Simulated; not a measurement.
Input:

VO₂ (rutile)

```xyz
6
Lattice="4.5364 0.0000 0.0000 0.0000 4.5364 0.0000 0.0000 0.0000 2.8019" Properties=species:S:1:pos:R:3 pbc="T T T"
V      2.2682     2.2682     0.0000
V      0.0000     0.0000     1.4009
O      3.1803     3.1803     1.4009
O      1.3560     1.3560     1.4009
O      3.6242     0.9121     0.0000
O      0.9121     3.6242     0.0000
```

Equation-of-state scan: isotropic scaling of the cell above, V₀ being its volume. The atoms relax within the cell's symmetry.

These are PBEsol (plane waves to 420 eV, PAW, scalar-relativistic) values and carry that method's errors. k mesh 8×8×13 (Γ-centred), Fermi-Dirac smearing 0.05 eV. The energy includes the smearing's −TS. Compression counts positive. With the shape held, the modulus is that of even scaling; a crystal free to change shape is softer. Relaxed VO2 ends ferromagnetic. The relaxation of VO2 began in P2_1/c and ended in this group. This is a high-temperature form of VO2. VO2 is run spin-polarised and with no Hubbard U. VO2 was relaxed with its symmetry unable to fall. The magnetic order is the one the run started from; other orders were not tried. The zero of ΔE is the relaxed starting cell.

The scan covers V/V₀ from 0.900 to 1.100 in 13 points.

Problem. What is ΔE at V/V₀ = 1.100?

Solution. 61 meV/atom.

Problem. What pressure does the cell carry at V/V₀ = 0.900?

Solution. 33.2 GPa.

Problem. What is ΔE at V/V₀ = 0.900?

Solution. 90 meV/atom.

(Under strain, the slope of the energy per volume gives the stress and its curvature an elastic modulus.)
